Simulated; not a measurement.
WAs₄Ge₂:
```yaml
crystal:
  lattice:
    - [3.69318, 0.00000, 0.00000]
    - [-1.84659, 3.19839, 0.00000]
    - [0.00000, 0.00000, 47.00000]
  atoms:
    - { symbol: As, position: [0.33333, 0.66667, 0.39179] }
    - { symbol: Ge, position: [0.66667, 0.33333, 0.41677] }
    - { symbol: As, position: [0.66667, 0.33333, 0.46890] }
    - { symbol: W, position: [0.00000, 0.00000, 0.50000] }
    - { symbol: As, position: [0.66667, 0.33333, 0.53110] }
    - { symbol: Ge, position: [0.66667, 0.33333, 0.58323] }
    - { symbol: As, position: [0.33333, 0.66667, 0.60821] }
```
Free-standing layer in the xy plane with vacuum along z and no interaction between images.

Relaxed with PBE. Special points in fractions of this cell's reciprocal vectors: Γ (0.000, 0.000, 0.000); M (0.500, 0.000, 0.000); K (0.333, 0.333, 0.000).

**Question.** List the band energies nearest the valence-band maximum at these points for PBE (plane waves, PAW).

**Answer.** In eV from the valence-band maximum; about four levels below and three above (degenerate sets whole), none deeper than 8.9 eV; points with the same levels are listed once.

```json
[
 {"k": "Γ", "below": "-0.39 -0.39 -0.37 -0.37 -0.04", "above": "1.78 1.79 2.85 2.85"},
 {"k": "M", "below": "-2.03 -1.29 -0.95 -0.87", "above": "0.93 1.25 1.40"},
 {"k": "K", "below": "-1.82 -1.80 -1.76 0.00", "above": "0.45 0.73 1.78"}
]
```

Space group P-6m2 (MA2Z4 (prismatic core, outer Z over the empty site)-type). The layer was typed in or built on a layer type; whether it exists free-standing was not checked. The cell was relaxed with PBE under the symmetry of its start; its stability against distortions is not shown here. No spin polarisation was allowed. Scalar-relativistic: spin–orbit coupling is off unless named, which matters more the heavier the elements.

Potentials: the later of the program's two PAW sets.
